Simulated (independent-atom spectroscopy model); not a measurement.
## Ca₂Mn₃O₈: microprobe k-ratios

Material: Ca₂Mn₃O₈, density 4.132 g/cm³ (from a cell in the Crystallography Open Database). Simulated microprobe data: single-scattering Monte Carlo (8000 tracks, Dirac elastic cross sections, Joy-Luo stopping), k-ratios against notional pure-element standards, absorption on the way out, no fluorescence or Coster-Kronig feeding. H to Be give no line. Absorption of lines under 1 keV comes from tables that are poor there, so their k-ratios are uncertain by tens of per cent; lines near an edge of the matrix are ill-defined too.

Beam 10 keV at normal incidence, take-off angle 52.5°.

| line | mass share (%) | k-ratio | k / mass fraction | escaping fraction | mean depth (nm) |
| --- | --- | --- | --- | --- | --- |
| Ca Kα | 21.5 | 0.212 | 0.99 | 0.98 | 170 |
| Mn Kα | 44.2 | 0.381 | 0.86 | 0.99 | 120 |
| O Kα | 34.3 | 0.235 | 0.68 | 0.51 | 230 |

Run: 0.35 s of CPU time on 1 thread of Intel(R) Xeon(R) Processor @ 2.60GHz (shared host), peak memory 0.87 GiB. The time includes the standards where they had not yet been cached.
